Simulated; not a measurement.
A structure of InP relaxed with PBEsol (plane waves to 420 eV, PAW, scalar-relativistic); single points at other levels follow on the same geometry (PAW; HSE06 at 420 eV on a 6×6×4 k-mesh; no spin-orbit coupling). Space group P6₃mc (No. 186).

```cif
data_In2P2
_chemical_formula_sum 'In2 P2'
_space_group_name_H-M_alt 'P63mc'
_space_group_IT_number 186
_space_group_name_Hall 'P 6c -2c'
_cell_length_a 4.14850
_cell_length_b 4.14850
_cell_length_c 6.81025
_cell_angle_alpha 90.000
_cell_angle_beta 90.000
_cell_angle_gamma 120.000
loop_
_atom_site_label
_atom_site_type_symbol
_atom_site_symmetry_multiplicity
_atom_site_Wyckoff_symbol
_atom_site_fract_x
_atom_site_fract_y
_atom_site_fract_z
_atom_site_occupancy
In1 In 2 b 0.66667 0.33333 0.31533 1
P1 P 2 b 0.33333 0.66667 0.18989 1
```

```tsv
level	gap (eV)	kind	conduction minimum
PBEsol	0.64	direct	Γ
HSE06	1.52	–	Γ
```

No spin polarisation in the result.

It was reached from a disturbed copy of a P6₃/mmc (No. 194) cell, against which it lies -0.24 eV/atom.

The first start was generated by placing the elements on the sites of a structure type. Materials Project lists a structure of InP in the same space group, P6₃mc (No. 186); the sites were not compared with it, nor with measured phases. Known forms of InP include space group No. 216.
